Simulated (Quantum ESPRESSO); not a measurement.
Na₂AlBH₈ (changed cell): field gradients at the nuclei

```xyz
12
Lattice="4.7995 0.0000 0.0000 0.0000 4.7995 0.0000 0.0000 0.0000 6.1812" Properties=species:S:1:pos:R:3 pbc="T T T"
Na     2.3998     2.3998     3.0906
Na     0.0000     0.0000     0.0000
Al     2.3998     2.3998     0.0000
B      0.0000     0.0000     3.0906
H      1.5153     3.3546     5.2146
H      3.3546     3.2842     0.9666
H      3.2842     1.4449     5.2146
H      1.4449     1.5153     0.9666
H      4.0960     4.0770     3.8038
H      0.7225     4.0960     2.3774
H      0.7035     0.7225     3.8038
H      4.0770     0.7035     2.3774
```
The cell was made here from a computed Materials Project entry: one of 2 B replaced by Al, cell and atoms relaxed (PBE without dispersion, pw.x of a modified build of Quantum ESPRESSO, symmetry kept). The parent is NaBH4 in P4₂/nmc; whether this form has been observed was not checked. The swapped cell is a model, not a known phase. Stability against distortions was not tested.

Computed: field gradients by the PAW reconstruction of the field gradient on a scalar-relativistic PBE ground state (Quantum ESPRESSO, JTH datasets), 30 Ha, k-mesh 5×5×4 through Γ.

```tsv
site	site symmetry	Vzz (10²¹ V/m²)	η_Q	∣C_Q∣ (MHz)
Na1 (atom 1)	-4	-0.32	0.00	0.81 (²³Na)
Na2 (atom 2)	-4	-0.22	0.00	0.55 (²³Na)
Al (atom 3)	-4	-0.50	0.00	1.79 (²⁷Al)
B (atom 4)	-4	under 0.2	–	under 0.19 (¹¹B)
H1 (atoms 5, 6, 7, 8)	1	0.87	0.26	0.060 (²H)
H2 (atoms 9, 10, 11, 12)	1	1.75	0.09	0.12 (²H)
```

Quadrupole moments taken as inputs (sizes, barn, from the tables of PySCF and pymatgen): ²³Na 0.104, ²⁷Al 0.1466, ¹¹B 0.0406, ²H 0.00286.

Convention: |Vzz| is the largest principal value, η_Q = (Vxx − Vyy)/Vzz, |C_Q| = |eQVzz/h|. Cores are frozen. Against all-electron runs on small test molecules, this scheme's |Vzz| missed by −7 % on Al, −3 to +1 % on H. Na had no test against all-electron runs. The structure is static (0 K, no zero-point motion).
